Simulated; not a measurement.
An unnamed-code run. Input:

Unnamed-code input:
```yaml
crystal:
  lattice:
    - [4.5030592515, 0.0, 0.0]
    - [-2.2515296257, 3.8997637065, 0.0]
    - [0.0, 0.0, 5.4553824553]
  atoms:
    - { symbol: Ti, position: [0.6666666667, 0.3333333333, 0.25] }
    - { symbol: Ti, position: [0.3333333333, 0.6666666667, 0.75] }
    - { symbol: Ti, position: [0.0, 0.0, 0.0] }
    - { symbol: Ti, position: [0.0, 0.0, 0.5] }
    - { symbol: Ga, position: [0.6666666667, 0.3333333333, 0.75] }
    - { symbol: Ga, position: [0.3333333333, 0.6666666667, 0.25] }
kpoints:
  mp_grid: { grid: [11, 11, 8] }
  band_path:
    path:
      - [[0.0, 0.0, 0.0], [0.5, 0.0, 0.0], [0.3333333333, 0.3333333333, 0.0], [0.0, 0.0, 0.0], [0.0, 0.0, 0.5], [0.5, 0.0, 0.5], [0.3333333333, 0.3333333333, 0.5], [0.0, 0.0, 0.5]]  # Γ-M-K-Γ-A-L-H-A
      - [[0.5, 0.0, 0.5], [0.5, 0.0, 0.0]]  # L-M
      - [[0.3333333333, 0.3333333333, 0.5], [0.3333333333, 0.3333333333, 0.0]]  # H-K
    npoints: 12
hamiltonian:
  xc: r2scan
  pseudopotentials: { paw: { folder: ./paw }, kind: paw }
scf:
  n_extra_bands: 12
  convergence: { dr2_threshold: 0.0000000001 }
  occupations: { method: gaussian, width: 0.1 }
checkpoint: { write: metal.run }
output:
  forces: true
  stress: true
  eigenvalues: true
  cutoff_correction: 700 eV
  dos:
    e_range: [-15.0, 12.0]
    de: 0.05
    nscf_kmesh: { grid: [16, 16, 12] }
    projected: { site_lists: { cell: [Ga, Ti] } }
```

Output (shortened):

```
Pseudopotentials: kind: paw
Pseudopotential: Ti, paw, valence charge 12
Pseudopotential: Ga, paw, valence charge 13
Functional definition: r2SCAN
Crystal: 6 atoms, lattice volume = 95.801 Å³
Basis set: ecut = 500 eV, 2425 PW (Γ), exchange–correlation on 144×144×160 points (64 copies of the dense FFT grid, shifted against one another)
Bands: 49, of which v1, the nominal top of the filled ones, is band 37 counted from 1 (36 counted from 0)
Symmetry: 24 space group operations
Space group: P63/mmc (ITA 194), of the structure as read, at distance tolerance 4.6e-5 Å
k-points: 80 of 968
PAW frozen core: Ti, regenerated for the run's functional
PAW frozen core: Ga, regenerated for the run's functional
Initial density: superposition of atomic densities (chi_scale 0.1, normalization cell, long waves kept (reshape's long-wave potential 0.00 eV rms))
Initial wavefunctions: pseudopotential atomic-orbital guess
Eigensolver: davidson
Functional: x = r2scan, c = r2scan; τ floored in thin density (d = 2e-4 eV/Å³)
SCF iter   1: F=—  HF=-17601.126068 eV  |F-HF|=—  |Δ(HF+E_count)|=         —  Δρ=5.43e-2  dr2=3.14e0  dr2_τ=1.11e-1  ethr=3.10e-3  ⟨swp⟩=5.7  Hψ=12605  notcnv=0  defer=4
all-band conjugate gradients solve this SCF's bands
preconditioner: auto → Kerker (q_TF=auto, 2.613 Å⁻¹)
SCF iter   2: F=—  HF=-17600.818137 eV  |F-HF|=—  |Δ(HF+E_count)|=   3.08e-1  Δρ=3.07e-2  dr2=8.07e-1  dr2_τ=4.08e-2  ethr=3.10e-3  ⟨swp⟩=2.3  Hψ=6813  notcnv=0  defer=447
SCF iter   3: F=—  HF=-17600.837381 eV  |F-HF|=—  |Δ(HF+E_count)|=   1.92e-2  Δρ=2.18e-2  dr2=6.89e-1  dr2_τ=2.73e-2  ethr=1.09e-3  ⟨swp⟩=3.4  Hψ=6132  notcnv=0  defer=447
SCF iter   4: F=—  HF=-17600.823526 eV  |F-HF|=—  |Δ(HF+E_count)|=   1.39e-2  Δρ=8.78e-3  dr2=8.02e-2  dr2_τ=3.62e-3  ethr=9.31e-4  ⟨swp⟩=2.6  Hψ=4671  notcnv=0  defer=447
SCF iter   5: F=—  HF=-17600.828230 eV  |F-HF|=—  |Δ(HF+E_count)|=   4.70e-3  Δρ=3.75e-3  dr2=6.85e-3  dr2_τ=2.65e-4  ethr=1.08e-4  ⟨swp⟩=2.0  Hψ=6119  notcnv=0  defer=451
SCF iter   6: F=—  HF=-17600.828083 eV  |F-HF|=—  |Δ(HF+E_count)|=   1.46e-4  Δρ=1.21e-3  dr2=8.09e-4  dr2_τ=2.04e-5  ethr=9.25e-6  ⟨swp⟩=2.0  Hψ=5043  notcnv=0  defer=451
SCF iter   7: F=—  HF=-17600.828162 eV  |F-HF|=—  |Δ(HF+E_count)|=   7.87e-5  Δρ=2.30e-4  dr2=3.22e-5  dr2_τ=1.92e-6  ethr=1.09e-6  ⟨swp⟩=2.0  Hψ=4437  notcnv=0  defer=447
SCF iter   8: F=—  HF=-17600.828184 eV  |F-HF|=—  |Δ(HF+E_count)|=   2.17e-5  Δρ=7.71e-5  dr2=5.89e-6  dr2_τ=1.12e-7  ethr=4.35e-8  ⟨swp⟩=2.1  Hψ=5917  notcnv=0  defer=447
SCF iter  14: F=-17600.828184 eV  HF=-17600.828184 eV  |F-HF|=1.09e-11  |Δ(HF+E_count)|=  5.46e-11  Δρ=9.02e-8  dr2=1.01e-11  dr2_τ=3.00e-13  ethr=1.00e-12  ⟨swp⟩=8.8  Hψ=16360  notcnv=0
SCF 1 converged in 14 iterations: F = -17600.828184 eV  dr2 = 1.01e-11
NSCF: frozen V_eff on 111 k-points
NSCF: frozen V_eff on 210 k-points
SCF converged after 14 iterations
Free energy (F): -17600.828184 eV
Harris-Foulkes:  -17600.828184 eV  (|F-HF|=1.09e-11)
Internal energy: -17600.798687 eV  (E = F + TS)
E sigma→0 (E₀):  -17600.813436 eV
Entropy (-TS):   -0.029497 eV (-4.916 meV/atom)
Estimated correction to a cutoff of 700 eV: -0.016815 eV
Fermi energy:    13.421977 eV
--- Per-component energies (eV) ---
  E_band       = -647.298055
  E_kinetic    = 1349.615766
  E_local      = -5609.833671  (includes V_loc(G=0)·N_el)
  E_nonlocal   = 55.779053
  E_hartree    = 2912.280152
  E_xc         = -566.144799
  E_vxc        = -763.016795  (∫ρ·V_xc dr)
  E_paw        = -8210.573985  (= ΣΔE_a)
  E_vpaw       = -1552.516569  (= ΣTr[D̂ρ^β])
  E_aug_tail   = -0.000030  (compensation charges beyond the density's cutoff)
  E_vtau       = 48.113902  (kinetic-family band-sum trace: ∫τ·v_τ [+ j·A + Jᵃ·Aᵃ] dr)
  E_ewald      = -7529.601217
  E_core_change = -2.319956  (= ΣΔE_core)
  E_smearing   = -0.029497  (= −TS)
  E_closure    =  0.000000  (closes the sum)
  Σ components = -17600.828184   (vs F -17600.828184, Δ=0.00e0)
  [band-id]    e_kinetic+e_local+e_nonlocal+2·e_hartree+e_vxc+e_vpaw+e_augmentation_tail+e_vtau = -647.298040   (vs E_band -647.298055, Δ=1.53e-5)
--- Forces (eV/Å), atoms counted from 1 ---
  atom   1  Ti     0.00000000     0.00000000     0.00000000
  atom   2  Ti     0.00000000     0.00000000     0.00000000
  atom   3  Ti     0.00000000     0.00000000     0.00000000
  atom   4  Ti     0.00000000     0.00000000     0.00000000
  atom   5  Ga     0.00000000     0.00000000     0.00000000
  atom   6  Ga     0.00000000     0.00000000     0.00000000
  max |Σ_I F_I| component: 1.27e-17 eV/Å
--- Stress (GPa, compression-positive) ---
       -0.000181       0.000000       0.000000
        0.000000      -0.000181       0.000000
        0.000000       0.000000      -0.002342
  P = ⅓ Tr σ = -0.0009 GPa (-0.009 kbar)
  The stress holds the Pulay correction. Without it, at fixed plane waves, as pw.x and ABINIT print it: P = -0.1026 GPa
  The stress includes an estimate of the error left by incomplete SCF convergence (largest component 0.0000 GPa).
--- Band table (eV; the first three rows and the last of 80) ---
  k-point 0: bands = ["-45.6304", "-45.6028", "-45.4656", "-45.4034", "-21.0101", "-20.9179", "-20.9179", "-20.9036", "-20.8675", "-20.8147", "-20.8147", "-20.6163", "-20.6163", "-20.5743", "-20.5743", "-20.3667", "-1.1338", "-1.1331", "-1.1162", "-1.1162", "-1.0931", "-1.0931", "-1.0874", "-1.0874", "-1.0532", "-1.0532", "4.0896", "7.5302", "9.9676", "10.7137", "10.7137", "12.1997", "12.2168", "12.2168", "12.5430", "12.5430", "12.7363", "12.7363", "15.0284", "15.0284", "15.3461", "16.0900", "16.1721", "16.1721", "16.2260", "16.2260", "17.0666", "17.0666", "17.8023"]
  k-point 1: bands = ["-45.6291", "-45.6036", "-45.4635", "-45.4060", "-20.9883", "-20.9143", "-20.9143", "-20.9005", "-20.8695", "-20.8192", "-20.8192", "-20.6142", "-20.6142", "-20.5756", "-20.5756", "-20.3917", "-1.1313", "-1.1308", "-1.1148", "-1.1148", "-1.0938", "-1.0938", "-1.0863", "-1.0863", "-1.0543", "-1.0543", "4.1787", "7.2933", "10.1471", "10.7386", "10.7386", "11.9943", "11.9943", "12.2594", "12.7252", "12.7252", "12.7554", "12.7554", "15.1013", "15.1013", "15.1381", "16.0931", "16.1757", "16.1757", "16.2070", "16.2070", "16.9753", "16.9753", "17.6453"]
  k-point 2: bands = ["-45.6254", "-45.6060", "-45.4575", "-45.4134", "-20.9345", "-20.9039", "-20.9039", "-20.8832", "-20.8750", "-20.8315", "-20.8315", "-20.6086", "-20.6086", "-20.5794", "-20.5794", "-20.4624", "-1.1252", "-1.1251", "-1.1111", "-1.1111", "-1.0958", "-1.0958", "-1.0829", "-1.0829", "-1.0578", "-1.0578", "4.4416", "6.7354", "10.5773", "10.8139", "10.8139", "11.6707", "11.6707", "12.3575", "12.8122", "12.8122", "12.9220", "12.9220", "14.7005", "15.3051", "15.3051", "15.9058", "16.1636", "16.1636", "16.1850", "16.1850", "16.7371", "16.7371", "17.4968"]
  k-point 79: bands = ["-45.6050", "-45.6050", "-45.4460", "-45.4460", "-20.9810", "-20.9810", "-20.8847", "-20.8847", "-20.8364", "-20.8364", "-20.6593", "-20.6593", "-20.6188", "-20.6188", "-20.5353", "-20.5353", "-1.1116", "-1.1116", "-1.1066", "-1.1066", "-1.0992", "-1.0992", "-1.0862", "-1.0862", "-1.0753", "-1.0753", "6.9159", "6.9159", "9.5358", "9.5358", "10.5891", "10.5891", "12.1646", "12.1646", "13.3858", "13.3858", "13.4383", "13.4383", "14.0644", "14.0644", "14.8111", "14.8111", "15.5794", "15.5794", "15.8422", "15.8422", "16.1414", "16.1414", "16.4069"]
  band table: 49 of 49 bands, residual norms ≤ 1.0e-3 eV
```

Cost: very roughly 2.2 core-minutes on shared cores.

Space group P6_3/mmc. The first step of the workflow began from a Materials Project structure, measured or hypothetical; the Crystallography Open Database files this formula in space group No. 194, but the cells were not matched. Whether it is the stable phase at ambient conditions was not checked. The r²SCAN relaxation kept the symmetry of its start; whether a distortion lowers the energy is not shown. No spin polarisation was allowed. Axis ratios of metals converge slowly with the k-mesh, so a and c are less sure than the volume. Spin–orbit coupling is left out wherever it is not named.

Potentials: the earlier of the program's two PAW sets. The files were generated under PBE; for other functionals the program regenerates the frozen cores, and for LDA and PBEsol the local potential too.

The unnamed code is a plane-wave DFT program.
